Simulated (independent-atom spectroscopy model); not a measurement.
# X-ray reflectivity of CeO₂ / MgO

Model calculation of the specular X-ray reflectivity by Parratt recursion with Névot-Croce roughness and Henke factors; no beam divergence or background; θ is the grazing angle of incidence, not 2θ. Photon energy 10000 eV; layers from the top.

```
layer  density (g/cm³)  thickness (nm)  roughness of its top (nm)
 CeO₂             7.02            26.2                       0.43
  MgO             3.58       substrate                        0.6
```

(θ (°), log₁₀ R): (0.080, -0.02), (0.110, -0.04), (0.140, -0.05), (0.170, -0.06), (0.200, -0.08), (0.230, -0.11), (0.260, -0.18), (0.290, -0.39), (0.320, -0.99), (0.350, -0.99), (0.380, -1.46), (0.410, -1.71), (0.440, -1.56), (0.470, -1.85), (0.500, -2.34), (0.530, -2.12), (0.560, -2.09), (0.590, -2.44), (0.620, -2.81), (0.650, -2.55), (0.680, -2.50), (0.710, -2.81), (0.740, -3.20), (0.770, -2.96), (0.800, -2.86), (0.830, -3.09), (0.860, -3.51), (0.890, -3.36), (0.920, -3.19), (0.950, -3.32), (0.980, -3.72), (1.010, -3.76), (1.040, -3.52), (1.070, -3.55), (1.100, -3.86), (1.130, -4.11), (1.160, -3.88), (1.190, -3.80), (1.220, -4.00), (1.250, -4.34), (1.280, -4.25), (1.310, -4.08), (1.340, -4.17), (1.370, -4.48), (1.400, -4.59), (1.430, -4.40), (1.460, -4.37), (1.490, -4.59), (1.520, -4.85), (1.550, -4.73)

The reflectivity stays below one half from 0.29° on. Away from its ends the grid shows 10 minima deeper than 0.02 in log₁₀ R, and log₁₀ R is -4.7 at 1.55°.
